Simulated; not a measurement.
Input file of a DFT run on ThGe2 with the program:

```yaml
crystal:
  lattice:
    - [-2.0900694705, 2.0900694705, 4.1166408325]
    - [2.0900694705, -2.0900694705, 4.1166408325]
    - [2.0900694705, 2.0900694705, -4.1166408325]
  atoms:
    - { symbol: Th, position: [0.0, 0.0, 0.0] }
    - { symbol: Ge, position: [0.3566751073, 0.3566751073, 0.0] }
    - { symbol: Ge, position: [0.6433248927, 0.6433248927, 0.0] }
basis:
  ecutwfc: 420
  ecutrho_ratio: 4
kpoints:
  mp_grid: { grid: [10, 10, 10] }
hamiltonian:
  xc: lda
scf:
  occupations: { method: gaussian, width: 0.05 }
output:
  forces: true
  stress: true
  eigenvalues: true
relax:
  f_tol: 0.01
  max_steps: 40
  cell: { stress_tol: 0.1, fix: [volume] }
```

Launched as:
```sh
dft run input.yaml --threads 4 --pin off --max-ram 4096MiB --backend cpu --events-out ev --progress --plain --runs-dir out
```

The start was a prototype's sites filled with these elements, not a measured cell.

**Question.** Predict the main results.

**Answer.** Energy lowered by 0.3 meV/atom, pressure -1.6 GPa, gap on the mesh zero (metallic) (LDA, scalar-relativistic).

The output:

```
Pseudopotentials: kind: paw
Pseudopotential: Th, paw, valence charge 12, recommended cutoff 420 eV (normal), Th.paw
Pseudopotential: Ge, paw, valence charge 14, recommended cutoff 420 eV (normal), Ge.paw
Crystal: 3 atoms, lattice volume = 71.932 Å³
Basis set: ecut = 420 eV, 1401 PW (Γ)
Bands: 24, of which v1, the nominal top of the filled ones, is band 20 counted from 1 (19 counted from 0)
Symmetry: 16 space group operations
Space group: I4/mmm (ITA 139), of the structure as read, at distance tolerance 4.2e-5 Å
k-points: 102 of 1000
Initial density: superposition of atomic densities (neutral atoms: chi_scale 0, normalization atom), corrected by the library's trained network
Initial wavefunctions: pseudopotential atomic-orbital guess
Functional: x = slater, c = lda
```

SCF trace (energy estimate counted from the last row; the run made several SCF loops, for ionic steps, more bands or searches for a lower state, numbered loop.iteration):
```tsv
iteration	ΔE (eV)	density residual (eV)
1.1	-0.008	1.97e-2
1.2	-1.7e-03	8.13e-3
1.3	7.0e-04	1.98e-4
1.4	8.1e-04	7.75e-5
1.5	8.3e-04	1.06e-5
1.6	8.3e-04	6.77e-7
1.7	8.3e-04	2.26e-8
2.1	-3.3e-05	2.94e-4
2.2	3.0e-05	1.10e-4
2.3	7.1e-05	3.45e-6
2.4	7.3e-05	5.29e-7
2.5	7.3e-05	4.85e-8
3.1	-7.0e-06	3.24e-5
…	…	…
5.1	2.6e-05	6.84e-7
5.2	7.0e-06	1.76e-7
5.3	0.000	1.57e-10
5.4	0.000	2.28e-11
```

```
SCF converged after 4 iterations
Free energy (F): -21304.876665 eV
E sigma→0 (E₀):  -21304.875416 eV
Entropy (-TS):   -0.002498 eV (-0.833 meV/atom)
Fermi energy:    12.244378 eV
--- Per-component energies (eV) ---
  E_band       = -229.010263
  E_kinetic    = 450.236398
  E_local      = -5082.146469  (includes V_loc(G=0)·N_el)
  E_nonlocal   = 1002.634971
  E_hartree    = 2194.356355
  E_xc         = -537.861984
  E_vxc        = -310.558720  (∫ρ·V_xc dr)
  E_paw        = -15570.015448  (= ΣΔE_a)
  E_vpaw       = -677.889803  (= ΣTr[D̂ρ^β])
  E_aug_tail   = 0.000607  (compensation charges beyond the density's cutoff)
  E_ewald      = -3766.136128
  E_core_change = 4.057531  (= ΣΔE_core)
  E_smearing   = -0.002498  (= −TS)
--- Forces (eV/Å), atoms counted from 1 ---
  atom   1  Th     0.00000000     0.00000000     0.00000000
  atom   2  Ge     0.00000000     0.00000000     0.00003799
  atom   3  Ge     0.00000000     0.00000000    -0.00003799
--- Stress (GPa, compression-positive) ---
       -1.600642       0.000000       0.000000
        0.000000      -1.600642       0.000000
        0.000000       0.000000      -1.599462
  P = ⅓ Tr σ = -1.6002 GPa (-16.002 kbar)
--- Band table (eV; the first three rows and the last of 102) ---
  k-point 0: bands = ["-27.5182", "-12.1576", "-12.0189", "-12.0189", "-11.9758", "-11.9481", "-11.9401", "-11.9380", "-11.8888", "-11.8888", "-11.8531", "-5.4228", "-5.2172", "-5.2172", "1.2164", "7.0735", "8.0118", "10.8396", "10.8396", "11.7083", "12.0703", "12.0703", "13.5151", "14.4178"]
  k-point 1: bands = ["-27.5160", "-12.1579", "-12.0196", "-12.0191", "-11.9753", "-11.9480", "-11.9395", "-11.9392", "-11.8890", "-11.8874", "-11.8515", "-5.4270", "-5.2797", "-5.2473", "1.4401", "6.8697", "8.1255", "10.4778", "11.0001", "11.3720", "11.4589", "12.5884", "13.7932", "14.4222"]
  k-point 2: bands = ["-27.5102", "-12.1586", "-12.0211", "-12.0197", "-11.9741", "-11.9479", "-11.9431", "-11.9367", "-11.8894", "-11.8842", "-11.8474", "-5.4378", "-5.4126", "-5.3253", "1.9441", "6.5320", "8.2240", "9.7931", "9.8930", "11.3839", "12.5343", "13.3372", "14.2189", "14.3091"]
  k-point 101: bands = ["-27.5149", "-12.1650", "-12.0260", "-12.0260", "-11.9591", "-11.9572", "-11.9564", "-11.9293", "-11.8774", "-11.8774", "-11.8311", "-5.7350", "-5.2623", "-5.2623", "2.3487", "4.9586", "10.9024", "10.9666", "10.9666", "11.0618", "13.6595", "14.0393", "14.0393", "14.1528"]
--- Relaxed structure (4 steps of the walk, 4 accepted, 1 SCFs on fresh bases) ---
  F+E_penalty+E_count = -21304.87666468 eV   max|allowed force component| = 3.799e-5 eV/Å   (the final SCF, on the basis selected at the relaxed cell)
  cell:  # Å, volume = 71.9324 Å³
    - [-2.09247, 2.09247, 4.10721]
    - [2.09247, -2.09247, 4.10721]
    - [2.09247, 2.09247, -4.10721]
  atoms:
    - { symbol: Th, position: [0.00000, 0.00000, 0.00000] }
    - { symbol: Ge, position: [0.35716, 0.35716, 0.00000] }
    - { symbol: Ge, position: [0.64284, 0.64284, 0.00000] }
```

Absolute energies hang on the potentials; compare differences alone.

No spin–orbit coupling, a notable omission for heavy elements.

Wall-clock times with 3 atoms in the input: LDA single point, 32 s; LDA fixed-volume relaxation, 33 s. They ran on 4 threads (processor not recorded). Each time covers all that its run computed. The program was a development build.
